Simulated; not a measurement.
A starting guess for SrVHO₂:

```yaml
crystal:
  lattice:
    - [3.93000, 0.00000, 0.00000]
    - [0.00000, 3.93000, 0.00000]
    - [0.00000, 0.00000, 3.67000]
  atoms:
    - { symbol: Sr, position: [0.50000, 0.50000, 0.50000] }
    - { symbol: V, position: [0.00000, 0.00000, 0.00000] }
    - { symbol: O, position: [0.50000, 0.00000, 0.00000] }
    - { symbol: O, position: [0.00000, 0.50000, 0.00000] }
    - { symbol: H, position: [0.00000, 0.00000, 0.50000] }
```

Spin-polarised; directions of the starting spins, atom by atom: 0 ↑ 0 0 0.

Task: What pressure does the unnamed program at the PBEsol level (PAW) find here?

Result: -4.6 GPa.

Task: Cell and atoms are relaxed under the start's symmetry. What changes?

Result: The volume shrinks by 5.1 % and the energy changes by -20 meV/atom; space group P4/mmm. Structure at the end of this first relaxation, on a coarse k-mesh:
```yaml
crystal:
  lattice:
    - [3.85068, 0.00000, 0.00000]
    - [0.00000, 3.85068, 0.00000]
    - [0.00000, 0.00000, 3.62705]
  atoms:
    - { symbol: Sr, position: [0.50000, 0.50000, 0.50000] }
    - { symbol: V, position: [0.00000, 0.00000, 0.00000] }
    - { symbol: O, position: [0.50000, 0.00000, 0.00000] }
    - { symbol: O, position: [0.00000, 0.50000, 0.00000] }
    - { symbol: H, position: [0.00000, 0.00000, 0.50000] }
```

The start of the workflow was typed in or built on a structure type; neither database checked (COD, Materials Project) lists it. Its standing as an ambient phase is unchecked. The cell was relaxed with PBEsol under the symmetry of its start; its stability against distortions is not shown here. The moment on V started at 2 μB and fell to about 0.5 μB in this relaxation. With one V per cell only ferromagnetic order is possible, whereas real SrVHO₂ is an antiferromagnetic insulator, so the shrinkage belongs to this weakly magnetic metallic state. No Hubbard U is applied.

Potentials: the earlier of the program's two PAW sets. The files were generated under PBE; for other functionals the program regenerates the frozen cores, and for LDA and PBEsol the local potential too.
